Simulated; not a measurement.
Polymorphs of Au, each relaxed with r²SCAN in a plane-wave PAW code:

A: hcp (Mg type) (P6_3/mmc)
a = 2.9032 Å, b = 2.9032 Å, c = 4.8185 Å, α = 90.00°, β = 90.00°, γ = 120.00°

| atom | site | symmetry | x | y | z |
|---|---|---|---|---|---|
| Au | 2c | -6m2 | 0.3333 | 0.6667 | 0.2500 |

B: fcc (Cu type) (Fm-3m)
a = 4.1239 Å, b = 4.1239 Å, c = 4.1239 Å, α = 90.00°, β = 90.00°, γ = 90.00°

```
atom  site  symmetry       x       y       z
----  ----  --------  ------  ------  ------
Au      4a      m-3m  0.0000  0.0000  0.0000
```

Problem. Order them by energy per atom at 0 K (lowest first) at the level r²SCAN.

Solution. B (+0 meV/atom), A (+11 meV/atom)

Not the usual ambient phase: A. All cells were relaxed under the symmetry of their starts (and spin orders); stability against distortions was not tested throughout. Spin–orbit coupling is left out wherever it is not named.

Energies hold the estimated change up to a 700 eV cutoff; steps of a few meV lie near the error of the meshes.

Potentials: the later of the program's two PAW sets.
